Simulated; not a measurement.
Starting cell, Al3Pt2 (space group P-3m1):

```yaml
crystal:
  lattice:
    - [4.17284, 0.00000, 0.00000]
    - [-2.08642, 3.61379, 0.00000]
    - [0.00000, 0.00000, 5.15050]
  atoms:
    - { symbol: Al, position: [0.00000, 0.00000, 0.00000] }
    - { symbol: Al, position: [0.33333, 0.66667, 0.64670] }
    - { symbol: Al, position: [0.66667, 0.33333, 0.35330] }
    - { symbol: Pt, position: [0.33333, 0.66667, 0.16507] }
    - { symbol: Pt, position: [0.66667, 0.33333, 0.83493] }
```

The atoms are displaced by Q × the pattern below (from a DFPT mode at Γ, largest move 1; Q in Å), at fixed cell. It is one choice among 2 degenerate patterns.

```
atom      x       y      z
----  -----  ------  -----
Al2   0.000   1.000  0.000
Al3   0.000  -1.000  0.000
Pt4   0.000   0.065  0.000
Pt5   0.000  -0.065  0.000
```

Atoms not listed stay in place.

All values below come from LDA (plane waves to 420 eV, PAW, scalar-relativistic). k mesh 13×13×9 (Γ-centred), Fermi-Dirac smearing 0.05 eV. The energy includes the smearing's −TS. Stress and pressure are positive under compression. With partly filled bands, energies and forces of such displacements shift with the k mesh and the smearing. Al3Pt2 is run without spin polarisation. Al3Pt2 was relaxed with its symmetry unable to fall. Spin-orbit coupling is left out, though Pt is heavy. This structure of Al3Pt2 comes from the Materials Project and wasn't matched to a measured cell, so whether it has been observed is unchecked. The zero of ΔE is the undisplaced structure.

| Q (Å) | −dE/dQ from forces (eV/Å) | P (GPa) | ΔE (meV/cell) |
|---|---|---|---|
| -0.100 | 1.274 | 0.4 | 68 |
| -0.083 | 1.092 | 0.3 | 48 |
| -0.067 | 0.899 | 0.2 | 31 |
| -0.050 | 0.694 | 0.1 | 18 |
| -0.033 | 0.476 | 0.1 | 8 |
| -0.017 | (withheld) | 0.0 | 2 |
| 0.000 | 0.000 | 0.0 | 0 |
| 0.017 | (withheld) | 0.0 | 2 |
| 0.033 | -0.536 | 0.1 | 9 |
| 0.050 | -0.828 | 0.1 | 20 |
| 0.067 | -1.139 | 0.2 | 36 |
| 0.083 | -1.468 | 0.4 | 58 |
| 0.100 | -1.817 | 0.5 | (withheld) |

Q: Fill in the missing entries.

A: 
- -0.017, −dE/dQ from forces (eV/Å): 0.245
- 0.017, −dE/dQ from forces (eV/Å): -0.260
- 0.100, ΔE (meV/cell): 86

(For displaced atoms, the force is minus the slope of the energy, and its curvature is a force constant, which sets phonon frequencies.)
